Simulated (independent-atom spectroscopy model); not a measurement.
**X-ray fluorescence of ErAl₇Fe₅**

Material: ErAl₇Fe₅, density 5.628 g/cm³ (from a DFT-relaxed cell). Calculated with the Sherman equation for a thick sample under monochromatic light: primary fluorescence only, ideal detector. Only a fixed set of main lines is modelled (Kα, Kβ; from Sc Lℓ, Lη, Lα, Lβ1-4,6,15, Lγ1-3; from Gd Mα and Mβ, which are rough), and Siegbahn partners within 80 eV are merged at their weighted mean. Lines under 1 keV or 0.3 % are left out.

Conditions: 30 keV photons, incidence 60°, take-off 40° from the surface.

```csv
energy (keV),assignment,relative intensity,depth (μm)
6.151,Er Lℓ,1.1,8.1
6.400,"Fe Kα1,2",100.0,8.9
6.944,"Er Lα1,2",35.6,11
7.058,Er Lη,0.65,11
7.058,"Fe Kβ1,3",17.2,11
7.745,Er Lβ4,3.3,5.5
7.811,Er Lβ1,12.0,5.6
7.939,Er Lβ3,4.7,5.9
8.189,"Er Lβ2,15",3.5,6.3
9.088,Er Lγ1,2.4,6.4
9.412,"Er Lγ2,3",2.1,6.1
```

The depth is the 1/e sampling depth of each line in this geometry.

No peak is listed for Al: its lines are not excited, lie outside the range or fall under the cut.
